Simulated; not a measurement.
## Calculated with an electronic-structure code: HgPd, settings compared

input.yaml:

```yaml
crystal:
  lattice:
    - [0.0, 2.80599337, 2.80599337]
    - [2.80599337, 0.0, 2.80599337]
    - [2.80599337, 2.80599337, 0.0]
  atoms:
    - { symbol: Hg, position: [0.0, 0.0, 0.0] }
    - { symbol: Pd, position: [0.25, 0.25, 0.25] }
  symmetry: { tolerance: 0.0003 }
kpoints:
  mp_grid: { grid: [6, 6, 6], shift: [0, 0, 0] }
magnetization:
  spin_polarized: false
scf:
  occupations: { method: fermi_dirac, width: 0.1275 }
hamiltonian:
  pseudopotentials: { kind: paw }
  xc: r2scan
basis:
  ecutwfc: 500
output:
  forces: true
  stress: true
  eigenvalues: true
```

Run with:

```bash
dft run input.yaml --threads 1 --pin off --max-ram 2560MiB --backend cpu --events-out ev --progress --plain --runs-dir out
```

Origin of the cell: a known structure type with other elements, at an estimated volume, so it need not be a known compound.

Output of this run (shortened):

```
Pseudopotentials: kind: paw
Pseudopotential: Hg, paw, valence charge 20, recommended cutoff 500 eV (meta_gga), Hg.paw
Pseudopotential: Pd, paw, valence charge 18, recommended cutoff 500 eV (meta_gga), Pd.paw
Functional definition: r2SCAN
  exchange = r2scan_x(k0 = k0, k1 = k1, a1 = a1)
  correlation = r2scan_c
Crystal: 2 atoms, lattice volume = 44.187 Å³
Basis set: ecut = 500 eV, 1139 PW (Γ), exchange–correlation on 120×120×120 points (64 copies of the dense FFT grid, shifted against one another)
Bands: 23, of which v1, the nominal top of the filled ones, is band 19 counted from 1 (18 counted from 0)
Symmetry: 24 space group operations
Space group: F-43m (ITA 216), of the structure as read, at distance tolerance 1.1e-3 Å
[… 7 lines left out …]
Initial density: superposition of atomic densities (neutral atoms: chi_scale 0, normalization atom), corrected by the library's trained network
Functional: x = r2scan, c = r2scan; τ floored in thin density (d = 2e-4 eV/Å³)
SCF iter   1: F=—  HF=-20811.852399 eV  Δρ=1.60e-2  dr2=1.04e-1  dr2_τ=1.94e-2
SCF iter   2: F=—  HF=-20811.836777 eV  Δρ=6.95e-3  dr2=1.36e-2  dr2_τ=2.16e-3
SCF iter   3: F=—  HF=-20811.835622 eV  Δρ=2.78e-3  dr2=3.73e-3  dr2_τ=2.72e-4
SCF iter   4: F=—  HF=-20811.835049 eV  Δρ=7.34e-4  dr2=3.29e-4  dr2_τ=1.25e-5
SCF iter   5: F=—  HF=-20811.835089 eV  Δρ=2.81e-4  dr2=3.69e-5  dr2_τ=1.40e-6
SCF iter   6: F=—  HF=-20811.835101 eV  Δρ=8.05e-5  dr2=2.57e-6  dr2_τ=2.05e-7
SCF iter   7: F=—  HF=-20811.835102 eV  Δρ=1.72e-5  dr2=1.37e-7  dr2_τ=1.11e-8
SCF iter   8: F=-20811.835102 eV  HF=-20811.835102 eV  Δρ=4.56e-6  dr2=1.44e-8  dr2_τ=1.84e-10
SCF 1 converged in 8 iterations: F = -20811.835102 eV  dr2 = 1.44e-8
SCF converged after 8 iterations
Free energy (F): -20811.835102 eV
Harris-Foulkes:  -20811.835102 eV  (|F-HF|=3.11e-9)
Internal energy: -20811.792467 eV  (E = F + TS)
E sigma→0 (E₀):  -20811.813784 eV
Entropy (-TS):   -0.042635 eV (-21.318 meV/atom)
Fermi energy:    13.670711 eV
--- Per-component energies (eV) ---
  E_band       = -693.264115
  E_kinetic    = 1130.302403
  E_local      = -5421.227400  (includes V_loc(G=0)·N_el)
  E_nonlocal   = 293.511672
  E_hartree    = 2302.761651
  E_xc         = -370.557899
  E_vxc        = -525.343480  (∫ρ·V_xc dr)
  E_paw        = -13746.591678  (= ΣΔE_a)
  E_vpaw       = -813.386251  (= ΣTr[D̂ρ^β])
  E_aug_tail   = 0.000502  (compensation charges beyond the density's cutoff)
  E_vtau       = 37.349901  (kinetic-family band-sum trace: ∫τ·v_τ [+ j·A + Jᵃ·Aᵃ] dr)
  E_ewald      = -4999.390703
  E_core_change = -0.601014  (= ΣΔE_core)
  E_smearing   = -0.042635  (= −TS)
  Σ components = -20811.835102   (vs F -20811.835102, Δ=0.00e0)
--- Forces (eV/Å), atoms counted from 1 ---
  atom   1  Hg     0.000000    -0.000000     0.000000
  atom   2  Pd    -0.000000     0.000000     0.000000
  max |Σ_I F_I| component: 1.39e-16 eV/Å
--- Stress (GPa, compression-positive) ---
       24.747436      -0.000000       0.000000
       -0.000000      24.747436      -0.000000
        0.000000      -0.000000      24.747436
  P = ⅓ Tr σ = 24.7474 GPa (247.474 kbar)
```

The same input was run again with these changes:

1. `scf.mixing.algorithm` default → anderson; `scf.mixing.beta` default → 0.05; `magnetization` { spin_polarized: false } → { spin_polarized: true } (starts: ferro); `scf.mixing.preconditioner` default → kerker; typed moments: Hg1 2, Pd2 1
2. `scf.occupations.method` fermi_dirac → gaussian; `scf.occupations.width` 0.1275 → 0.2; `kpoints.mp_grid.grid` [6, 6, 6] → [3, 3, 3]; `hamiltonian.pseudopotentials` { kind: paw } → { kind: nc, accuracy: standard }
3. `basis.ecutrho_ratio` default → 6
4. `kpoints.mp_grid.grid` [6, 6, 6] → [9, 9, 9]; `basis.ecutwfc` 500 → "450 eV"

```
 run        end  SCF iterations  P (GPa)  max force component (eV/Å)  moment (μB)  ΔE(σ→0) (meV/atom)
base  converged               8    24.75                       0.000            –                   0
   1  converged              35    24.75                       0.000         0.00                0.00
   2  converged              11    22.26                       0.000            –                   –
   3  converged               8    24.75                       0.000            –                0.00
   4  converged               8    24.57                       0.000            –               -6.83
```

Energies are compared only where functional, datasets, charge and starting cell are the same.

Not properties of the system: run 2 (too coarse or loose: `scf.occupations.width` = 0.2, `kpoints.mp_grid.grid` = [3, 3, 3]).

Caveats of the base run: no spin-orbit coupling, though heavy elements are present; the k mesh is coarse if the cell is a metal.

Run 1: a starting moment was lost.
Run 2: the cutoff lies below the datasets' advice; the norm-conserving files were made for PBE, not for this functional; wide smearing.
Run 4: the cutoff lies below the datasets' advice.

The base run ran for 2 s on 1 thread of Intel(R) Xeon(R) 6975P-C (Granite Rapids) (shared host), peak memory 0.45 GiB, from the program's own first density.
